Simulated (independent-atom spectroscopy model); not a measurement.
## Electron backscattering and penetration of PrMn₂Si₂

Material: PrMn₂Si₂, density 5.981 g/cm³ (from a cell in the Crystallography Open Database). Simulated by single-scattering Monte Carlo in a thick homogeneous target (6000 tracks per energy, so values carry statistical noise): Dirac partial-wave elastic cross sections of free atoms and continuous slowing down by the Joy-Luo formula, without straggling or secondary electrons. Tracks are followed down to 3 % of the beam energy or 100 eV, whichever is larger.

Beam tilt 45° from the normal.

```
beam (keV)  backscatter coefficient  mean exit energy / beam energy  depth holding 99 % of tracks (nm)  median deposition depth (nm)  radius holding 90 % of exits (nm)
         7                     0.42                            0.73                                270                            74                                160
        15                     0.43                            0.75                                900                           260                                530
        50                     0.45                            0.76                               6800                          1900                               3900
```

Run: 2.4 s of CPU time on 1 thread of Intel(R) Xeon(R) Processor @ 2.60GHz (shared host), peak memory 0.87 GiB.
